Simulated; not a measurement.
SbPt (CsCl type, Pm-3m) at seven volumes, PBE in a plane-wave PAW code, scaled uniformly. One row is withheld.

```
V (Å³/atom)  P (GPa)
-----------  -------
18.226         15.14
18.827          9.24
19.428          4.28
20.029         -0.01
20.630         -3.59
21.231         -6.57
21.832             ?
```

Q: Fit the shown pressures and predict the withheld one.

A: P = (3/2)B₀(x^(7/2) − x^(5/2))[1 + (3/4)(B′ − 4)(x − 1)] with x = (V₀/V)^(2/3). Least squares on the six rows gives V₀ = 20.032 Å³/atom, B₀ = 129 GPa, B′ = 4.54. At V = 21.832, x = 0.9443 and P = -9.14 GPa. The run itself gave -9.02 GPa.

The cell is a constructed one: a structure type filled with these elements; neither database checked (COD, Materials Project) lists it. COD files the formula under space group No. 194, so this cell is another polymorph or a model. Its standing as an ambient phase is unchecked. The PBE relaxation kept the symmetry of its start; whether a distortion lowers the energy is not shown. The run is not spin-polarised. Spin–orbit coupling is left out wherever it is not named.

Potentials: the earlier of the program's two PAW sets.
